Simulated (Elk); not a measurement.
An Elk run on ScNb with settings drawn from a wide range, so not all are converged; totals and levels move with the basis, and no second program has checked them. Computed with Elk 11.2.3 with local patches, DFT, LDA (Perdew-Wang), all-electron APW+lo, Dirac cores, scalar-relativistic bands. Elk's input is in atomic units.

Command: `OMP_NUM_THREADS=1 elk` The run took 7.3 min on 1 thread of Arm Neoverse N1, with other jobs on the host, peak memory 0.11 GiB.

```
tasks
  0
  110
  115
  10
  21

xctype
  3

rgkmax
  8

gmaxvr
  12

lmaxapw
  12

lmaxo
  8

lmaxi
  2

nrmtscf
  2.5

nempty
  12

epspot
  1e-06

epsengy
  1e-05

maxscl
  100

swidth
  0.008

stype
  3

lradstp
  2

mixtype
  1

hmaxvr
  6

tforce
  .true.

sppath
  './'

avec
  5.79322823811 0.00000000000 0.00000000000
  -2.89661411907 5.01708282413 0.00000000000
  0.00000000000 0.00000000000 9.58505751097

atoms
  2
  'Sc.in'
  1
  0.000000000000 0.000000000000 0.000000000000   0.000 0.000 0.000
  'Nb.in'
  1
  0.333333333333 0.666666666667 0.500000000000   0.000 0.000 0.000

ngridk
  8 8 5

wplot
  120 100 1
  -0.55 0.3

plot1d
  9 30
  0.0000000000 0.0000000000 0.0000000000
  0.5000000000 -0.0000000000 0.0000000000
  0.3333333333 0.3333333333 0.0000000000
  0.0000000000 0.0000000000 0.0000000000
  0.0000000000 0.0000000000 0.5000000000
  0.5000000000 -0.0000000000 0.5000000000
  0.3333333333 0.3333333333 0.5000000000
  0.0000000000 0.0000000000 0.5000000000
  0.5000000000 -0.0000000000 0.5000000000
```

Muffin-tin radii in the species files: Sc 1.92, Nb 2.08 bohr.

The cell is the one relaxed in the Materials Project (mp-973229), not relaxed further here; entries there can be hypothetical.

What does the run give?

It converged; total energy -4578.9471 Ha, charge error 0.0001 e; sphere charges Sc1 18.32, Nb2 37.64 e; gap none; Sc1 core levels 1s 4378.1, 2s 466.5, 2p1/2 384.7, 2p3/2 380.1 eV below the Fermi level; 50 SCF iterations.
